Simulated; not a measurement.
GeTe:
```
GeTe
1.0
    2.10896     1.21761     3.68761
   -2.10896     1.21761     3.68761
    0.00000    -2.43521     3.68761
Ge Te
1 1
Direct
  0.00682   0.00682   0.00682
  0.47218   0.47218   0.47218
```

Relaxed with PBE+D3(BJ). Special points in fractions of this cell's reciprocal vectors: Γ (0.000, 0.000, 0.000); T (0.500, 0.500, 0.500); H2 (0.761, 0.239, 0.500); H0 (0.500, -0.239, 0.239); L (0.500, 0.000, 0.000); S0 (0.370, -0.370, 0.000); S2 (0.630, 0.000, 0.370); F (0.500, 0.000, 0.500).

### Question
List the band energies nearest the valence-band maximum at these points for plane-wave PAW PBE+D3(BJ).

### Answer
In eV from the valence-band maximum; about four levels below and three above (degenerate sets whole), none deeper than 8.9 eV; points with the same levels are listed once.

| k | below | above |
|---|---|---|
| Γ | -5.01 -1.76 -1.58 -1.58 | 2.57 3.22 3.22 |
| T | -8.41 -1.34 -1.34 -0.36 | 0.96 0.96 1.44 |
| H2 | -8.08 -4.53 -4.37 -0.70 | 1.34 5.16 5.18 |
| L | -8.74 -1.84 -1.77 -0.25 | 0.55 0.79 1.25 |
| S0 | -8.15 -4.82 -2.93 -2.43 | 3.10 3.54 4.99 |
| F | -7.47 -4.95 -3.30 -3.27 | 2.25 5.15 5.87 |

Space group R3m. The PBE+D3(BJ) relaxation kept the symmetry of its start; of distortions, only those at the zone centre were tested. Spin–orbit coupling is left out wherever it is not named.

Potentials: the later of the program's two PAW sets.
